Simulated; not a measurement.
The cell below belongs to a search over invented structures; it isn't taken from experiment.

Input and command of a plane-wave DFT calculation:

```yaml
crystal:
  lattice:
    - [3.35229053, 0.0, 0.0]
    - [-1.67614526, 2.90316876, 0.0]
    - [0.0, 0.0, 5.06109694]
  atoms:
    - { symbol: Zr, position: [0.0, 0.0, 0.0] }
    - { symbol: H, position: [0.5, 0.0, 0.5] }
    - { symbol: H, position: [0.0, 0.5, 0.5] }
    - { symbol: H, position: [0.5, 0.5, 0.5] }
basis:
  ecutwfc: 420
kpoints:
  mp_grid: { grid: [5, 5, 3] }
hamiltonian:
  xc: pbe
scf:
  occupations: { method: gaussian, width: 0.15 }
  lower_state_search: "off"
output:
  forces: true
  stress: true
  eigenvalues: true
relax:
  adjacent_minimum: "off"
  f_tol: 0.08
  max_steps: 16
  cell: { stress_tol: 0.8 }
```

```bash
dft run input.yaml --threads 1 --pin off --max-ram 2560MiB --backend cpu --events-out ev --progress --plain --runs-dir out
```

Processor: Intel(R) Xeon(R) Processor @ 2.50GHz (Skylake/Cascade Lake), 1 thread, on a host shared with other jobs.

Problem. Estimate time, memory and problem size.

Solution. About 64 s, peak memory 0.32 GiB. It solves 12 bands at 10 k points (after reduction by symmetry) with about 633 plane waves (on the last cell), in 86 SCF iterations over 14 ionic steps.
